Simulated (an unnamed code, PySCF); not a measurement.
**Question.** Find candidates with no dipole moment, by symmetry; atomisation energy 260 to 380 kcal/mol (CCSD(T)/CBS(cc-pV(Q+d)Z,cc-pV(5+d)Z) + [CCSDT(Q) - CCSD(T)]/cc-pV(D+d)Z + core + X2C, the unnamed code); mean static polarisability 48 to 71 bohr³ (CAM-B3LYP/def2-TZVPD, PySCF).

**Answer.** One answer among several that fit: 

```json
[
 {"substance": "AlCl3 (SMILES [Cl][Al]([Cl])[Cl])", "dipole moment": "0.00 D", "atomisation energy": "312.5 kcal/mol", "mean static polarisability": "63.5 bohr³", "conditions": "gas phase, geometry B3LYP-D3(BJ)/def2-SVP; electronic, to ground-state atoms. No spin-orbit coupling"}
]
```

Stability and synthesis are not judged here.
